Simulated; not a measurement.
Rb$_{2}$CoO$_{2}$ in the program, settings compared

Launch command:

```bash
dft run input.yaml --threads 1 --pin off --max-ram 2560MiB --backend cpu --events-out ev --progress --plain --runs-dir out
```

The input file (plane waves):

```yaml
crystal:
  lattice:
    - [0.0, 4.130749, 0.0]
    - [4.130749, 0.0, 0.0]
    - [2.065374, 2.065374, -6.517381]
  atoms:
    - { symbol: Rb, position: [0.3451, 0.3451, 0.3098] }
    - { symbol: Rb, position: [0.6549, 0.6549, 0.6902] }
    - { symbol: O, position: [0.1273, 0.1273, 0.7454] }
    - { symbol: O, position: [0.8727, 0.8727, 0.2546] }
    - { symbol: Co, position: [0.0, 0.0, 0.0] }
  symmetry: { tolerance: 0.0003 }
kpoints:
  mp_grid: { grid: [5, 5, 5], shift: [0, 0, 0] }
magnetization:
  spin_polarized: false
scf:
  occupations: { method: fermi_dirac }
hamiltonian:
  pseudopotentials: { kind: paw }
  xc: r2scan
basis:
  ecutwfc: 500
output:
  forces: true
  stress: true
  eigenvalues: true
```

Origin of the cell: a known structure type with other elements, at an estimated volume, so it need not be a known compound.

The smearing width isn't typed, so it takes its default of 0.1 eV.

Output of this run (shortened):

```
SCF iter   1: F=—  HF=-12824.584634 eV  Δρ=1.24e-2  dr2=1.16e-1  dr2_τ=1.43e-1
SCF iter   2: F=—  HF=-12824.687181 eV  Δρ=6.02e-3  dr2=4.50e-2  dr2_τ=3.40e-3
SCF iter   3: F=—  HF=-12824.691515 eV  Δρ=1.04e-2  dr2=8.71e-2  dr2_τ=2.87e-3
SCF iter   4: F=—  HF=-12824.686874 eV  Δρ=7.59e-3  dr2=5.31e-2  dr2_τ=2.37e-3
SCF iter   5: F=—  HF=-12824.684620 eV  Δρ=4.96e-3  dr2=1.88e-2  dr2_τ=5.01e-4
SCF iter   6: F=—  HF=-12824.682408 eV  Δρ=8.29e-4  dr2=8.97e-4  dr2_τ=6.66e-5
SCF iter   7: F=—  HF=-12824.682407 eV  Δρ=2.52e-4  dr2=7.66e-5  dr2_τ=4.62e-6
SCF iter   8: F=—  HF=-12824.682411 eV  Δρ=1.52e-4  dr2=2.27e-5  dr2_τ=8.36e-7
SCF iter   9: F=—  HF=-12824.682410 eV  Δρ=1.25e-5  dr2=1.65e-7  dr2_τ=1.71e-8
SCF iter  10: F=-12824.682410 eV  HF=-12824.682410 eV  Δρ=2.53e-6  dr2=3.43e-9  dr2_τ=6.09e-10
SCF 1 converged in 10 iterations: F = -12824.682410 eV  dr2 = 3.43e-9
SCF converged after 10 iterations
Free energy (F): -12824.682410 eV
Harris-Foulkes:  -12824.682410 eV  (|F-HF|=4.04e-10)
Internal energy: -12824.470779 eV  (E = F + TS)
E sigma→0 (E₀):  -12824.576594 eV
Entropy (-TS):   -0.211631 eV (-42.326 meV/atom)
Fermi energy:    6.194610 eV
--- Per-component energies (eV) ---
  E_band       = -657.430126
  E_kinetic    = 1191.701564
  E_local      = -6790.902110  (includes V_loc(G=0)·N_el)
  E_nonlocal   = 893.256096
  E_hartree    = 2698.830131
  E_xc         = -553.319214
  E_vxc        = -743.364923  (∫ρ·V_xc dr)
  E_paw        = -7110.014031  (= ΣΔE_a)
  E_vpaw       = -651.311281  (= ΣTr[D̂ρ^β])
  E_aug_tail   = 0.001942  (compensation charges beyond the density's cutoff)
  E_vtau       = 45.526377  (kinetic-family band-sum trace: ∫τ·v_τ [+ j·A + Jᵃ·Aᵃ] dr)
  E_ewald      = -3153.372214
  E_core_change = -0.652943  (= ΣΔE_core)
  E_smearing   = -0.211631  (= −TS)
  Σ components = -12824.682410   (vs F -12824.682410, Δ=0.00e0)
--- Forces (eV/Å), atoms counted from 1 ---
  atom   1  Rb     0.000000     0.000000     0.293153
  atom   2  Rb    -0.000000    -0.000000    -0.293153
  atom   3  O      0.000000     0.000000     0.111583
  atom   4  O     -0.000000    -0.000000    -0.111583
  atom   5  Co     0.000000     0.000000     0.000000
  max |Σ_I F_I| component: 5.55e-17 eV/Å
--- Stress (GPa, compression-positive) ---
        0.334709       0.000000       0.000000
        0.000000       0.334709       0.000000
        0.000000       0.000000       0.768485
  P = ⅓ Tr σ = 0.4793 GPa (4.793 kbar)
```

The same input was run again with these changes:

1. `scf.convergence.dr2_threshold` default → 1.0e-08; `scf.lower_state_search` default → standard
2. `scf.mixing.algorithm` default → anderson; `scf.mixing.beta` default → 0.1
3. `hamiltonian.hubbard` default → { sites: [{ species: O, l: f, u_eff: 30.0 }] }; `scf.max_iter` default → 50

```tsv
run	end	SCF iterations	P (GPa)	max force component (eV/Å)	moment (μB)	ΔE(σ→0) (meV/atom)
base	converged	10	0.48	0.293	–	0
1	converged	11	0.48	0.293	–	0.00
2	converged	22	0.48	0.293	–	0.00
3	input refused	0	–	–	–	–
```

Energies are compared only where functional, datasets, charge and starting cell are the same.

Caveats of the base run: no spin polarisation, so a magnetic state may lie lower; the k mesh is coarse if the cell is a metal.

The base run ran for 19 s of wall time on 1 CPU thread(s) of a shared host, from the program's own first density.
